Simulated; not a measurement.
GaO:
Space group P6₃/mmc (No. 194); a = b = 3.1010 Å, c = 12.6899 Å, α = β = 90.00°, γ = 120.00°

```csv
atom,site,symmetry,x,y,z
Ga,4f,3m.,0.3333,0.6667,0.1519
O,4f,3m.,0.6667,0.3333,0.0955
```

Relaxed at zero pressure with PBE+D3(BJ) in a plane-wave PAW code.

Q: The volume is raised by 6 % and shape and atoms relax at that volume. What pressure results, and how do the axes share the change?

A: -1.8 GPa; a 0.2 %, b 0.2 %, c 5.6 %; the energy rises by 5 meV/atom.

Q: The gap sampled on the k-mesh is 0.96 eV before. And after?

A: 1.10 eV.

Q: Give the new structure.

A: 
Space group P6₃/mmc (No. 194); a = b = 3.1065 Å, c = 13.4041 Å, α = β = 90.00°, γ = 120.00°

```
atom  site  symmetry       x       y       z
----  ----  --------  ------  ------  ------
Ga      4f       3m.  0.3333  0.6667  0.1566
O       4f       3m.  0.6667  0.3333  0.1026
```

The phase is kept; no other phase was compared at this pressure.

Space group P6_3/mmc. The start of the workflow was typed in or built on a structure type; neither database checked (COD, Materials Project) lists it. Its standing as an ambient phase is unchecked. The PBE+D3(BJ) relaxation kept the symmetry of its start; whether a distortion lowers the energy is not shown. Spin–orbit coupling is left out wherever it is not named.

Potentials: the earlier of the program's two PAW sets.
